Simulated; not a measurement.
AlAs:
```xyz
4
Lattice="4.0039 0.0000 0.0000 -2.0019 3.4675 0.0000 0.0000 0.0000 6.5792" Properties=species:S:1:pos:R:3 pbc="T T T"
Al     0.0000     2.3116     0.0048
Al     2.0019     1.1558     3.2944
As     0.0000     2.3116     2.4690
As     2.0019     1.1558     5.7586
```

Relaxed with PBEsol. Special points in fractions of this cell's reciprocal vectors: Γ (0.000, 0.000, 0.000); M (0.500, 0.000, 0.000); K (0.333, 0.333, 0.000); A (0.000, 0.000, 0.500); L (0.500, 0.000, 0.500); H (0.333, 0.333, 0.500).

### Question
List the band energies nearest the valence-band maximum at these points for the unnamed program at the PBEsol with spin–orbit coupling level (PAW).

### Answer
In eV from the valence-band maximum; about four levels below and three above (degenerate sets whole), none deeper than 8.9 eV; points with the same levels are listed once.

```csv
k,below,above
Γ,-0.07 -0.07 0.00 0.00,1.61 1.61 1.82 1.82
M,-2.19 -2.19 -1.01 -1.01,1.56 1.56 2.86 2.86
K,-2.77 -2.77 -2.71 -2.56 -2.56,1.98 1.98 5.58
A,-0.55 -0.55 -0.55 -0.55,2.38 2.38 2.38 2.38
L,-1.75 -1.75 -1.75 -1.75,1.76 1.76 1.76 1.76
H,-1.44 -1.44 -1.40 -1.40,2.54 2.54 2.55 2.55
```

Space group P6_3mc (wurtzite). The workflow started from a Materials Project entry (that database holds measured and hypothetical structures alike); the Crystallography Open Database copy checked does not list it. It is not the phase usual at ambient conditions (space group No. 216). Symmetry was held in the PBEsol relaxation; whether a distortion lowers the energy is not shown.

Potentials: the later of the program's two PAW sets.
